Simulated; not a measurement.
Li3In2:
```cif
data_In6Li9
_chemical_formula_sum 'Li9 In6'
_space_group_name_H-M_alt 'R-3m :H'
_space_group_IT_number 166
_space_group_name_Hall '-R 3 2"'
_cell_length_a 4.77141
_cell_length_b 4.77141
_cell_length_c 14.65950
_cell_angle_alpha 90.000
_cell_angle_beta 90.000
_cell_angle_gamma 120.000
loop_
_atom_site_label
_atom_site_type_symbol
_atom_site_symmetry_multiplicity
_atom_site_Wyckoff_symbol
_atom_site_fract_x
_atom_site_fract_y
_atom_site_fract_z
_atom_site_occupancy
Li1 Li 3 a 0.00000 0.00000 0.00000 1
Li2 Li 6 c 0.00000 0.00000 0.40434 1
In1 In 6 c 0.00000 0.00000 0.20841 1
```
(The calculation used a cell of 5 atoms; values per cell refer to that cell.)

Relaxed at zero pressure with plane-wave PAW PBE.

**Question.** The volume is lowered by 6 % and shape and atoms relax at that volume. What pressure results, and how do the axes share the change?

**Answer.** 2.2 GPa; a -1.9 %, b -1.9 %, c -2.3 %; the energy rises by 7 meV/atom.

**Question.** Give the new structure.

**Answer.** 
Space group R-3m, hexagonal axes (No. 166); a = b = 4.679 Å, c = 14.329 Å, α = β = 90.00°, γ = 120.00°

| atom | site | symmetry | x | y | z |
|---|---|---|---|---|---|
| Li | 3a | -3m | 0.0000 | 0.0000 | 0.0000 |
| Li | 6c | 3m | 0.0000 | 0.0000 | 0.4048 |
| In | 6c | 3m | 0.0000 | 0.0000 | 0.2094 |

The phase is kept; no other phase was compared at this pressure.

The workflow started from an entry of the Crystallography Open Database (COD). Whether it is the stable phase at ambient conditions was not checked. Symmetry was held in the PBE relaxation; whether a distortion lowers the energy is not shown. Axis ratios of metals converge slowly with the k-mesh, so a and c are less sure than the volume.

Potentials: the later of the program's two PAW sets.
